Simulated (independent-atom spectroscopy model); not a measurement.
## InPt₃: calculated X-ray and electron spectroscopy data

Density 18.329 g/cm³ (from a cell in the Crystallography Open Database); formula mass 700 g/mol; mass fractions In 16.4 %, Pt 83.6 %.

**Electron mean free paths.** Computed with TPP-2M (inelastic) and free-atom Dirac partial waves (elastic, transport); the effective attenuation length for overlayers is L = λ(1 − 0.738 ω) with albedo ω = λ/(λ + λ_tr). The TPP-2M gap parameter is set to 0, which shortens the paths if the solid is an insulator. Both formulas are extrapolated above 2 keV.

TPP-2M valence count per formula unit: 33; free-electron plasmon energy 26.8 eV.

| energy (eV) | inelastic λ (nm) | elastic (nm) | transport (nm) | albedo | attenuation length (nm) |
| --- | --- | --- | --- | --- | --- |
| 100 | 0.424 | 0.185 | 0.752 | 0.361 | 0.311 |
| 200 | 0.505 | 0.250 | 1.35 | 0.272 | 0.404 |
| 904 | 1.25 | 0.593 | 2.24 | 0.358 | 0.922 |
| 1200 | 1.54 | 0.676 | 2.88 | 0.349 | 1.14 |
| 1720 | 2.02 | 0.801 | 4.12 | 0.329 | 1.53 |
| 2000 | 2.27 | 0.860 | 4.85 | 0.318 | 1.73 |
| 8000 | 6.90 | 1.78 | 29.4 | 0.190 | 5.93 |
| 10000 | 8.31 | 2.01 | 40.1 | 0.171 | 7.26 |

**Photon attenuation.** Computed as the mass-weighted sum of elemental attenuation coefficients from the Elam tables.

```
hν (keV)  μ/ρ (cm²/g)  half-value layer (mm)  photo (%)  coherent (%)  incoherent (%)
    5.47        534.3               0.000708       98.7           1.3             0.0
   8.048        202.2                0.00187       97.4           2.6             0.0
      15        139.2                0.00272       97.9           2.1             0.0
      30        28.56                 0.0132       95.5           4.2             0.3
      40        13.48                 0.0281       93.4           5.9             0.7
     100        4.438                 0.0852       93.6           4.1             2.3
   140.5        1.890                  0.200       89.5           5.3             5.2
     208       0.7266                  0.520       80.6           6.8            12.6
     300       0.3294                   1.15       67.3           7.6            25.0
     537       0.1274                   2.97       40.8           6.5            52.7
```

**Photoelectron survey.** Simulated survey. Each area is atoms × Dirac-Hartree-Slater cross section × dipole angular factor (unpolarised light) × TPP-2M mean free path, with flat transmission and tabulated elemental binding energies, so there are no chemical shifts. The TPP-2M gap parameter is set to 0, which shortens the paths if the solid is an insulator. At this photon energy non-dipole terms are ignored and TPP-2M is extrapolated. Listed are full shells bound by more than 14 eV, with kinetic energy above 150 eV and area above 1 % of the strongest (a doublet is listed only if both partners pass the cuts on binding and kinetic energy, and then whole if its stronger partner passes 1 %); Auger lines and the 2s levels of N, O and F are left out, and shallow levels are bands in real solids.

Conditions: photon energy 2984.3 eV, 54.7° between source and analyser.

```
binding energy (eV)  assignment  relative intensity
               51.7    Pt 5p3/2                 4.6
               65.3    Pt 5p1/2                 2.3
               71.2    Pt 4f7/2                12.0
               73.5       In 4p                 2.9
               74.5    Pt 4f5/2                 9.6
              101.7       Pt 5s                 2.1
              122.9       In 4s                 1.0
              314.6    Pt 4d5/2                35.6
              331.6    Pt 4d3/2                25.5
              443.9    In 3d5/2                 6.7
              451.4    In 3d3/2                 4.7
              519.4    Pt 4p3/2                23.8
              609.1    Pt 4p1/2                10.8
              665.3    In 3p3/2                 9.1
              703.2    In 3p1/2                 4.8
              725.4       Pt 4s                 8.3
              827.2       In 3s                 3.9
             2122.0    Pt 3d5/2               100.0
             2202.0    Pt 3d3/2                66.5
```

**X-ray fluorescence.** Calculated with the Sherman equation for a thick sample under monochromatic light: primary fluorescence only, ideal detector. Only a fixed set of main lines is modelled (Kα, Kβ; from Sc Lℓ, Lη, Lα, Lβ1-4,6,15, Lγ1-3; from Gd Mα and Mβ, which are rough), and Siegbahn partners within 80 eV are merged at their weighted mean. Lines under 1 keV or 0.3 % are left out.

Conditions: 20.216 keV photons, incidence 60°, take-off 40° from the surface.

| energy (keV) | assignment | relative intensity | depth (μm) |
| --- | --- | --- | --- |
| 2.050 | Pt Mα1,2 | 2.6 | 0.31 |
| 2.127 | Pt Mβ | 1.3 | 0.30 |
| 8.266 | Pt Lℓ | 4.3 | 1.5 |
| 9.362 | Pt Lα2 | 11.2 | 1.9 |
| 9.443 | Pt Lα1 | 100.0 | 1.9 |
| 9.975 | Pt Lη | 1.9 | 2.1 |
| 10.840 | Pt Lβ6 | 1.7 | 2.5 |
| 10.854 | Pt Lβ4 | 8.7 | 2.5 |
| 11.071 | Pt Lβ1 | 85.1 | 2.5 |
| 11.235 | Pt Lβ3 | 10.8 | 2.6 |
| 11.248 | Pt Lβ2,15 | 28.0 | 2.6 |
| 12.942 | Pt Lγ1 | 12.7 | 2.0 |
| 13.273 | Pt Lγ2 | 1.8 | 2.1 |
| 13.361 | Pt Lγ3 | 1.9 | 1.7 |

The depth is the 1/e sampling depth of each line in this geometry.
